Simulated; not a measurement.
## MgSe: computed property card

MgSe (zinc blende, F-43m), a = b = c = 5.9470 Å, α = β = γ = 90.00°; the cell used has 2 atoms.

Space group F-43m (No. 216), zinc blende; conventional cell a = b = c = 5.9470 Å, α = β = γ = 90.00°.

Method: DFT-r²SCAN with PAW potentials. Geometry: relaxed at this level of theory. Other levels are named where they apply.

**Cell and energy**

| Quantity | Result |
|---|---|
| Volume per atom | 26.29 Å³ |
| Density | 3.26 g/cm³ |
| Formation energy from the elements (no fitted shifts) | -1.47 eV/atom |

**Electronic structure**

| Quantity | Value |
|---|---|
| Band gap | 3.33 eV (direct) |
| Valence-band maximum | at Γ |
| Conduction-band minimum | at Γ |
| Electron effective mass | 0.21 mₑ (isotropic) |
| Electron effective mass with spin–orbit coupling | 0.21 mₑ (isotropic) |
| Hole effective mass, band 1 of 3 at the edge | 1.2 along [100], 14 along [110], 3.1 along [111] (mₑ) |
| Hole effective mass, band 2 of 3 at the edge | 1.2 along [100], 1.2 along [110], 3.1 along [111] (mₑ) |
| Hole effective mass, band 3 of 3 at the edge | 0.27 along [100], 0.23 along [110], 0.21 along [111] (mₑ) |
| Hole effective mass with spin–orbit coupling, band 1 of 2 at the edge | 1.2 along [100], 2.3 along [110], 3.0 along [111] (mₑ) |
| Hole effective mass with spin–orbit coupling, band 2 of 2 at the edge | 0.35 along [100], 0.31 along [110], 0.30 along [111] (mₑ) |
| HSE06 gap on the r²SCAN cell | 3.62 eV |
| Gap with spin–orbit coupling | 3.21 eV |

**Mechanics**

| Quantity | Result |
|---|---|
| Bulk modulus (Birch–Murnaghan fit) | 49.6 GPa |
| Pressure derivative B′ | 4.0 |

**Charges**

| Property | Result |
|---|---|
| Bader charges | Mg +1.65, Se -1.65 e |

The workflow started from a Materials Project entry (that database holds measured and hypothetical structures alike); the Crystallography Open Database copy checked does not list it. COD files the formula under space group No. 225. Whether it is the stable phase at ambient conditions was not checked. Symmetry was held in the r²SCAN relaxation; its stability against distortions is not shown here. The references are the lowest solids computed at this level, not always the standard phases. Scalar-relativistic: spin–orbit coupling is off unless named, which matters more the heavier the elements.

Potentials: the later of the program's two PAW sets.
